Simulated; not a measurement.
A starting guess for CaB₆:

```yaml
crystal:
  lattice:
    - [4.14500, 0.00000, 0.00000]
    - [0.00000, 4.14500, 0.00000]
    - [0.00000, 0.00000, 4.14500]
  atoms:
    - { symbol: Ca, position: [0.50000, 0.50000, 0.50000] }
    - { symbol: B, position: [0.00000, 0.00000, 0.29300] }
    - { symbol: B, position: [0.00000, 0.00000, 0.70700] }
    - { symbol: B, position: [0.29300, 0.00000, 0.00000] }
    - { symbol: B, position: [0.70700, 0.00000, 0.00000] }
    - { symbol: B, position: [0.00000, 0.29300, 0.00000] }
    - { symbol: B, position: [0.00000, 0.70700, 0.00000] }
```

**Question.** What pressure and largest force component does DFT-r²SCAN with PAW potentials find here?

**Answer.** 0.9 GPa and 1.31 eV/Å.

**Question.** Cell and atoms are relaxed under the start's symmetry. What changes?

**Answer.** The volume shrinks by 0.6 % and the energy changes by -12 meV/atom; space group Pm-3m. Structure at the end of this first relaxation, on a coarse k-mesh:
```yaml
crystal:
  lattice:
    - [4.13604, 0.00000, 0.00000]
    - [0.00000, 4.13604, 0.00000]
    - [0.00000, 0.00000, 4.13604]
  atoms:
    - { symbol: Ca, position: [0.50000, 0.50000, 0.50000] }
    - { symbol: B, position: [0.00000, 0.00000, 0.29820] }
    - { symbol: B, position: [0.00000, 0.00000, 0.70180] }
    - { symbol: B, position: [0.29820, 0.00000, 0.00000] }
    - { symbol: B, position: [0.70180, 0.00000, 0.00000] }
    - { symbol: B, position: [0.00000, 0.29820, 0.00000] }
    - { symbol: B, position: [0.00000, 0.70180, 0.00000] }
```

Symmetry was held in the r²SCAN relaxation.

Potentials: the later of the program's two PAW sets.
